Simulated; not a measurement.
## Time and memory for Si2Te3O

```yaml
crystal:
  lattice:
    - [7.08175196, 0.0, 0.0]
    - [0.0, 7.08175196, 0.0]
    - [0.0, 0.0, 7.08175196]
  atoms:
    - { symbol: Si, position: [0.9771259885, 0.5228740115, 0.4771259885] }
    - { symbol: Si, position: [0.5228740115, 0.4771259885, 0.9771259885] }
    - { symbol: Si, position: [0.4771259885, 0.9771259885, 0.5228740115] }
    - { symbol: Si, position: [0.0228740115, 0.0228740115, 0.0228740115] }
    - { symbol: Si, position: [0.7141775776, 0.7858224224, 0.2141775776] }
    - { symbol: Si, position: [0.7858224224, 0.2141775776, 0.7141775776] }
    - { symbol: Si, position: [0.2141775776, 0.7141775776, 0.7858224224] }
    - { symbol: Si, position: [0.2858224224, 0.2858224224, 0.2858224224] }
    - { symbol: Te, position: [0.8607175071, 0.3328254486, 0.5326132099] }
    - { symbol: Te, position: [0.3607175071, 0.1671745514, 0.4673867901] }
    - { symbol: Te, position: [0.1392824929, 0.8328254486, 0.9673867901] }
    - { symbol: Te, position: [0.1671745514, 0.4673867901, 0.3607175071] }
    - { symbol: Te, position: [0.9673867901, 0.1392824929, 0.8328254486] }
    - { symbol: Te, position: [0.4673867901, 0.3607175071, 0.1671745514] }
    - { symbol: Te, position: [0.3328254486, 0.5326132099, 0.8607175071] }
    - { symbol: Te, position: [0.5326132099, 0.8607175071, 0.3328254486] }
    - { symbol: O, position: [0.1541929604, 0.1541929604, 0.1541929604] }
    - { symbol: O, position: [0.3458070396, 0.8458070396, 0.6541929604] }
    - { symbol: O, position: [0.6541929604, 0.3458070396, 0.8458070396] }
    - { symbol: O, position: [0.8458070396, 0.6541929604, 0.3458070396] }
    - { symbol: Te, position: [0.6392824929, 0.6671745514, 0.0326132099] }
    - { symbol: Te, position: [0.0326132099, 0.6392824929, 0.6671745514] }
    - { symbol: Te, position: [0.6671745514, 0.0326132099, 0.6392824929] }
    - { symbol: Te, position: [0.8328254486, 0.9673867901, 0.1392824929] }
kpoints:
  mp_grid: { grid: [3, 3, 3] }
scf:
  occupations: { method: fermi_dirac, width: 0.02 }
hamiltonian:
  xc: pbe
  pseudopotentials: { kind: paw, frozen_core: stored }
output:
  forces: true
  stress: true
  populations: true
  efg: { quadrupole_moments_barn: { O: -0.02558 } }
relax:
  f_tol: 0.02
  max_steps: 60
```

```sh
dft run input.yaml --threads 1 --pin off --max-ram 3072MiB --backend cpu --events-out ev --progress --plain --runs-dir out
```

It runs on 1 thread of Intel Xeon Platinum 8259CL CPU @ 2.50GHz (Skylake/Cascade Lake) (x86_64; 16 cores open to the job, memory cap 3.0 GiB, no GPU), a shared host with a load of 0.3 a core.

(1) How much time and memory should be set aside?

Results:

(1) About 5.8 min of wall time (5.6 min of CPU time) and 0.81 GiB. The run holds 248 valence electrons in 149 bands, about 6979 plane waves a k-point and 4 irreducible k-points, and took 131 SCF iterations, over 21 ionic steps. Times on a shared host vary by tens of per cent.
